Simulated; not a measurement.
Task: Ti3AlC (anti-perovskite, Pm-3m) is relaxed with DFT-r²SCAN with PAW potentials. What lattice parameters of the conventional cell result?

Result: a = 4.167 Å.

Task: Is it a metal or does it have a gap at this level?

Result: No gap at this level.

The first step of the workflow began from a Materials Project structure, measured or hypothetical; the Crystallography Open Database copy checked does not list it. Its standing as an ambient phase is unchecked. The r²SCAN relaxation kept the symmetry of its start; whether a distortion lowers the energy is not shown. The run is not spin-polarised.

Potentials: the later of the program's two PAW sets.
